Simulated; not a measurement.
# FeB3Pt, before and after

Recipe of this trial structure of FeB3Pt: species swapped into a database cell of CsSnI3 (Pm-3m, No. 221), with Fe on the Cs sites, Pt on the Sn sites and B on the I sites. Its size is a rough estimate.

POSCAR.start

```
Fe B Pt
1.0
     3.87019    0.00000    0.00000
     0.00000    3.87019    0.00000
     0.00000    0.00000    3.87019
Fe B Pt
1 3 1
Direct
  0.50000 0.50000 0.50000
  0.50000 0.00000 0.00000
  0.00000 0.00000 0.50000
  0.00000 0.50000 0.00000
  0.00000 0.00000 0.00000
```

These are results of DFT PBE, scalar-relativistic, plane waves, PAW, not measurements. Cutoff 420 eV, Gaussian smearing, Γ-centred meshes. Cell and atoms relax first on a coarse mesh and then on a finer one. In between, the cell is made exact in the group found at 0.06 Å. In metals the finer mesh still leaves noise of several meV/atom or more. The steps can't lower the symmetry of their start. Collinear spin, starting moments Fe 4.0 μB.

POSCAR.end

```
Fe B Pt
1.0
     4.09873    0.00000    0.00000
     0.00000    4.09873    0.00000
     0.00000    0.00000    4.09873
Fe B Pt
1 3 1
Direct
  0.50000 0.50000 0.50000
  0.50000 0.00000 0.00000
  0.00000 0.00000 0.50000
  0.00000 0.50000 0.00000
  0.00000 0.00000 0.00000
```

The symmetry stays Pm-3m (No. 221). The volume per atom grows by 18.8 %, from 11.6 to 13.8 Å³. The shortest distance goes from 1.94 Å (B–Pt) to 2.05 Å (B–Pt). The energy falls by about 0.20 eV/atom (the start's value is from the coarse mesh).

| Item | Value |
| --- | --- |
| Volume per atom | 13.77 Å³ |
| Density | 6.83 g/cm³ |
| Energy over the elements | +1.44 eV/atom |
| Gap on the 10×10×10 mesh of the 5-atom cell | 0 eV (a metal) |
| Net moment per atom | 0.55 μB |
| Moment by site | Fe 3.1 μB |

The zero of energy is the elements' standard structures at the same level; no fitted shifts are applied. It can't be a ground state, since the elements alone are lower.

The last run used collinear spin and Gaussian smearing of 0.10 eV. Spin–orbit coupling, which can matter for Pt, is left out. The magnetic state reached may not be the lowest. A structure relaxed within its symmetry needn't be a true minimum. In all, the 3 runs took 38 s on 1 thread of Intel(R) Xeon(R) 6975P-C (Granite Rapids), on a shared host. Another cell of FeB3Pt relaxed alike, in P6/mmm, lies 0.50 eV/atom lower, so this cell isn't the stable form at this level. Site moments count only spheres around the atoms; the net moment includes the space between them.
